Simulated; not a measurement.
SrIr2 (cubic Laves (MgCu2 type), Fd-3m) at seven volumes, PBE (plane waves, PAW), scaled uniformly. One row is withheld.

```json
[
 {"V (Å³/atom)": "17.620", "P (GPa)": "17.49"},
 {"V (Å³/atom)": "18.201", "P (GPa)": "10.62"},
 {"V (Å³/atom)": "18.782", "P (GPa)": "4.85"},
 {"V (Å³/atom)": "19.363", "P (GPa)": "0.00"},
 {"V (Å³/atom)": "19.943", "P (GPa)": "-4.08"},
 {"V (Å³/atom)": "20.524", "P (GPa)": "-7.49"},
 {"V (Å³/atom)": "21.105", "P (GPa)": "?"}
]
```

Problem. Fit the shown pressures and predict the withheld one.

Solution. P = (3/2)B₀(x^(7/2) − x^(5/2))[1 + (3/4)(B′ − 4)(x − 1)] with x = (V₀/V)^(2/3). Least squares on the six rows gives V₀ = 19.363 Å³/atom, B₀ = 148 GPa, B′ = 4.78. At V = 21.105, x = 0.9442 and P = -10.38 GPa. The run itself gave -10.35 GPa.

The workflow started from an entry of the Crystallography Open Database (COD). Its standing as an ambient phase is unchecked. The PBE relaxation kept the symmetry of its start; its stability against distortions is not shown here. No spin polarisation was allowed. Spin–orbit coupling is left out wherever it is not named.

Potentials: the later of the program's two PAW sets.
